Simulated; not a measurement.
**InPd: one input, then a changed one**

The cell is the one relaxed in the Materials Project (mp-21215), not relaxed further here; entries there can be hypothetical. The listed cell was then made from it by scaling, straining or moving an atom.

First run: DFT, LDA, PAW with the program's default frozen-core files, scalar-relativistic.

Command: `dft run input.yaml --threads 1 --pin off --max-ram 2048MiB --backend cpu --events-out ev --progress --plain --runs-dir out` The run took 7.5 s on 1 thread of Intel(R) Xeon(R) Platinum 8259CL CPU @ 2.50GHz (Skylake/Cascade Lake), with other jobs on the host, peak memory 0.45 GiB.

```yaml
crystal:
  lattice:
    - [3.3042817858, 0.0, 0.0]
    - [0.0, 3.3042817858, 0.0]
    - [0.0, 0.0, 3.3042817858]
  atoms:
    - { symbol: In, position: [0.0, 0.0, 0.0] }
    - { symbol: Pd, position: [0.5, 0.5, 0.5] }
kpoints:
  mp_grid: { grid: [13, 13, 13] }
scf:
  occupations: { method: fermi_dirac, width: 0.03 }
hamiltonian:
  xc: lda
  pseudopotentials: { kind: paw }
output:
  forces: true
  stress: true
  eigenvalues: true
  efg: { contact_densities: true }
  write_density: true
  write_potential: true
  elf: true
  volumetric_format: npy
```

Result: converged; pressure -9.66 GPa; 6 SCF iterations.

Spin polarisation is left out, and whether a magnetic state lies lower isn't shown here.

Spin–orbit coupling is left out, though it moves levels of the heavy atoms by tenths of an eV or more.

The input is then changed:

```diff
@@ -23,3 +23,5 @@
   elf: true
   volumetric_format: npy
+basis:
+  ecutwfc: "18.4 Ry"
```

Q: What does the second run give?

A: It converged; energy at zero smearing +1384.6 meV/atom from the first run; pressure -5.59 GPa; 6 SCF iterations.
